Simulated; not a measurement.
## Polymorphs and borrowed structures of Cs2LiCl3

Cs2LiCl3 was placed in 8 structures, borrowed from other compounds or built from prototypes, and relaxed with PBEsol and then r2SCAN+rVV10 in a plane-wave code, symmetry kept. Energies are static, from a final single point; gaps are the least over its mesh and special points. Simulated, non-magnetic, generated structures, which need not be known phases.

| start | ends in | volume (Å³/atom) | energy, r2SCAN+rVV10 (meV/atom) | gap, r2SCAN+rVV10 (eV) | shaken (PBEsol) |
| --- | --- | --- | --- | --- | --- |
| Li2CeO3 type (No. 65) | Cmmm | 33.88 | 120 | 4.62 | falls 110 meV |
| Sn2GeTe3 type (No. 164) | P-3m1 | 31.31 | 52 | 5.14 | falls 84 meV |
| Ca2ZnGa3 type (No. 8) | Cm | 33.86 | 10 | 5.22 | returns (6 atoms) |
| Cu2GeS3 type (No. 44) | Immm | 33.84 | 0 | 4.75 | returns (6 atoms) |
| Ca2CuO3 type (No. 71) | Immm | 33.84 | 0 | 4.76 | returns (6 atoms) |
| Sr2PdO3 type (No. 71) | Immm | 33.83 | 0 | 4.76 | returns (6 atoms) |
| Hf2CuSb3 type (No. 115) | P-4m2 | 34.59 | 279 | 3.83 | falls 272 meV |
| K2NaCl3 type (No. 164) | P-3m1 | 31.31 | 52 | 5.14 | falls 84 meV |

Energies count from the lowest cell; the last column tells what a randomly displaced small cell does when relaxed without symmetry, which tests only the distortions that fit it.

Of the symmetric cells the lowest is the one started from Sr2PdO3 type (No. 71), which ends in Immm (No. 71), 10 meV an atom below the next (Ca2ZnGa3 type (No. 8)). With PBEsol alone and the shaken cells counted, the lowest of the cells computed is the shaken one from K2NaCl3 type (No. 164) (I-4m2), about 24 meV an atom below the lowest symmetric cell, that from Sr2PdO3 type (No. 71). Other structures, not tried here, could lie lower.

The start from Ca2CuO3 type (No. 71), Cu2GeS3 type (No. 44) relaxes into the same structure as Sr2PdO3 type (No. 71). The start from K2NaCl3 type (No. 164) relaxes into the same structure as Sn2GeTe3 type (No. 164). The falls are PBEsol's, in meV an atom on the shaken cell's own mesh; a cell that falls isn't a minimum, and its place in the table may change once it distorts.

The cells in order of energy (the first three):
- Sr2PdO3 type (No. 71): Immm, 33.83 Å³ an atom. Around Cs lie 7 Cl at 3.44–3.47 Å; around Li lie 4 Cl at 2.45–2.58 Å; around Cl lie 1 Li at 2.45 Å and 5 Cs at 3.47 Å; around Cl lie 2 Li at 2.58 Å and 4 Cs at 3.44 Å.
- Ca2ZnGa3 type (No. 8): Cm, 33.86 Å³ an atom. Cs has 6 Cl at 3.35–3.54 Å; Cs has 6 Cl at 3.35–3.58 Å; Li has 4 Cl at 2.30–2.47 Å; Cl has 1 Li at 2.32 Å and 4 Cs at 3.35 Å; Cl has 2 Li at 2.47 Å and 4 Cs at 3.51–3.54 Å; Cl has 1 Li at 2.30 Å and 4 Cs at 3.48–3.58 Å.
- Sn2GeTe3 type (No. 164): P-3m1, 31.31 Å³ an atom. Cs is surrounded by 6 Cl at 3.37–3.38 Å; Li is surrounded by 6 Cl at 2.80 Å; Cl is surrounded by 3 Li at 2.80 Å and 3 Cs at 3.38 Å; Cl is surrounded by 6 Cs at 3.37 Å.

The lowest symmetric cell:
```xyz
6
Lattice="-2.3251 2.5799 8.4604 2.3251 -2.5799 8.4604 2.3251 2.5799 -8.4604" Properties=species:S:1:pos:R:3 pbc="T T T"
Cs    0.0000    0.0000   11.0021
Cs    0.0000    0.0000    5.9187
Li    0.0000    0.0000    0.0000
Cl    0.0000    0.0000   14.4751
Cl    0.0000    0.0000    2.4457
Cl    0.0000    2.5799    0.0000
```

Spin-orbit coupling is left out.

Wall times with 6 atoms in the input: r2SCAN+rVV10 single point (8 runs), 14 to 95 s each; PBEsol relaxation (16 runs), 13 s to 4.1 min each; r2SCAN+rVV10 relaxation (8 runs), 51 s to 7.7 min each. They ran on 2 threads of various AMD EPYC, Arm Neoverse and Intel Xeon processors. Launch command: `dft run input.yaml --threads 2 --pin off --max-ram 2211MiB --backend cpu --events-out ev --progress --plain --runs-dir out`. Each time covers all that its run computed. The hosts were shared with other jobs. The program was a development build.
